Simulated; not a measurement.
CaO, in the lowest of the structures calculated here: Fm-3m (No. 225), cF8, rock salt type; a = b = c = 4.767 Å, α = β = γ = 90.00°; O 4a (0.000, 0.000, 0.000); Ca 4b (0.500, 0.500, 0.500). All values below come from PBEsol (plane waves to 420 eV, PAW, scalar-relativistic). Element references, the lowest calculated here: Ca (Fm-3m), O (C2/m, ferromagnetic, forced by one molecule a cell; α-O2 is antiferromagnetic); gases are represented by their molecular solids.

Problem. Give the formation energy of this Fm-3m form of CaO from the elements at the level PBEsol.

Solution. -3.04 eV/atom.

Static energies, no anion corrections, no zero-point energy. Values are rounded to 0.01 eV/atom. The compounds carry no spin polarisation.
